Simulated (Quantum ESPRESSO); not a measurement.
**Electric field gradients in HfO2 (changed cell)**

```
HfO2
1.0
    4.76539     0.00000     0.00000
    0.00000     4.76539     0.00000
    0.00000     0.00000     3.26953
Hf O
2 4
Direct
  0.00000   0.00000   0.00000
  0.50000   0.50000   0.50000
  0.19391   0.80609   0.50000
  0.80609   0.19391   0.50000
  0.69391   0.69391   0.00000
  0.30609   0.30609   0.00000
```
The cell was made here from a computed Materials Project entry: strained by +2 % along the unique axis and by -1 % across it, atoms relaxed (PBE without dispersion, pw.x of a modified build of Quantum ESPRESSO, symmetry kept). The parent is HfO2 in P4₂/mnm; whether this form has been observed was not checked. Stability against distortions was not tested. The run has no spin polarisation.

Computed: field gradients by the PAW reconstruction of the field gradient on a scalar-relativistic PBE ground state (Quantum ESPRESSO, JTH datasets), 22.5 Ha, k-mesh 5×5×7 through Γ.

```json
[
 {"site": "Hf (atoms 1, 2)", "site symmetry": "mmm", "Vzz (a.u.)": "2.151", "η_Q": "0.15", "∣C_Q∣ (MHz)": "1700 (¹⁷⁷Hf)"},
 {"site": "O (atoms 3, 4, 5, 6)", "site symmetry": "m2m", "Vzz (a.u.)": "-0.149", "η_Q": "0.35", "∣C_Q∣ (MHz)": "0.90 (¹⁷O)"}
]
```

Quadrupole moments taken as inputs (sizes, barn, from the tables of PySCF and pymatgen): ¹⁷⁷Hf 3.37, ¹⁷O 0.0256.

Principal values are ordered |Vxx| ≤ |Vyy| ≤ |Vzz|, η = (Vxx − Vyy)/Vzz, and C_Q = eQVzz/h is given by its size. Cores are frozen. Against all-electron runs on small test molecules, this scheme's |Vzz| missed by −2 to +6 % on O. Hf had no test against all-electron runs. Spin–orbit coupling is left out, a limit on Hf.
